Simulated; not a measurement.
RuW:
```
CELL_PARAMETERS angstrom
      0.00000     2.53754     2.53754
      2.53754     0.00000     2.53754
      2.53754     2.53754     0.00000
ATOMIC_POSITIONS crystal
  Ru 0.00000 0.00000 0.00000
  W  0.50000 0.50000 0.50000
```

This is the PBEsol-relaxed structure.

Question: All from the unnamed program at the PBEsol level (PAW), unless another level is named. Give the density of states at the Fermi level.

Answer: 0.73 states/eV per atom (mean over ±0.08 eV).

Question: Give the formation energy from the elements (no fitted shifts).

Answer: 1.03 eV/atom.

Space group Fm-3m (rock salt). The start of the workflow was typed in or built on a structure type; neither database checked (COD, Materials Project) lists it. Whether it is the stable phase at ambient conditions was not checked. The PBEsol relaxation kept the symmetry of its start. At this level the phase is mechanically unstable. No spin polarisation was allowed. Its formation energy is positive at this level, so the cell may be metastable or incomplete. The references are the lowest solids computed at this level, not always the standard phases. Scalar-relativistic: spin–orbit coupling is off unless named, which matters more the heavier the elements.

Potentials: the earlier of the program's two PAW sets. The files were generated under PBE; for other functionals the program regenerates the frozen cores, and for LDA and PBEsol the local potential too.
